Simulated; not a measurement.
**TlCrTe2 as a host for Li**

These are results of DFT PBE+D3(BJ), scalar-relativistic, plane waves, PAW, not measurements.

Cutoff 420 eV; k points 12×12×6 on the computed 4-atom cell (Γ-centred); Gaussian smearing, width 0.10 eV; collinear spin from starting moments 3.42 0 -0.12 -0.12 μB for the host; each changed cell takes a mesh and smearing chosen by its own gap and starts from the host's moments or customary ones, or runs without spin. Cells and atoms are relaxed to the nearest stationary point that keeps the symmetry of their start (forces under 0.02 to 0.04 eV/Å, stress under 0.1 to 0.2 GPa); energies are at zero smearing, without zero-point or thermal terms.

Relaxed host (gap on the mesh 0 eV):

```yaml
crystal:
  lattice:
    - [4.02243, 0.00000, 0.00000]
    - [-2.01122, 3.48353, 0.00000]
    - [0.00000, 0.00000, 7.84543]
  atoms:
    - { symbol: Cr, position: [0.00000, 0.00000, 0.50000] }
    - { symbol: Tl, position: [0.00000, 0.00000, 0.00000] }
    - { symbol: Te, position: [0.66667, 0.33333, 0.68369] }
    - { symbol: Te, position: [0.33333, 0.66667, 0.31631] }
```

Cases: (1) 2 Li in a 1×1×1 repeat of the cell, at (0.333 0.667 0.833), (0.667 0.333 0.167) in fractions of that repeat, 2.60 Å from the nearest atom of the relaxed host.

Question: Give the energy per Li taken from Li metal (negative: uptake is favourable), the mean voltage, the swelling and the final surroundings.

Answer:
| case | formula | energy per Li (eV) | mean voltage (V) | ΔV (%) | principal strains (%) | nearest host atoms of the first Li | gap (eV) | moment (μB/cell) |
| --- | --- | --- | --- | --- | --- | --- | --- | --- |
| 1 | Li2TlCrTe2 | -0.49 | 0.49 | +23.2 | +20.4 +1.1 +1.1 | 6 (TeTl) from 2.70 Å | 0 | 3.7 |

Each ion keeps what symmetry its start has, so a lower place off a symmetric site can be missed, above all for H.

Voltages count 1 electron per Li and hold for the ions inside the host, not for its break-up into other phases.

Relaxed structure of case 1:

```
Cr Tl Te Li
1.0
     4.06799    0.00000    0.00000
    -2.03399    3.52298    0.00000
     0.00000    0.00000    9.44814
Cr Tl Te Li
1 1 2 2
Direct
  0.00000 0.00000 0.50000
  0.00000 0.00000 0.00000
  0.66667 0.33333 0.66090
  0.33333 0.66667 0.33910
  0.33333 0.66667 0.80144
  0.66667 0.33333 0.19856
```

Spin-orbit coupling is left out. The cell holds one magnetic atom, so it can only be ferromagnetic; an antiferromagnetic order may lie lower. An atom lies near a switch of its D3 coefficient C6 between reference coordination numbers, so the dispersion energy changes steeply there and can make or shift the minimum. 

Cost: 2 runs of about 5.7 core-minutes in all, on AMD EPYC 7B13 (Zen 3) (shared hosts).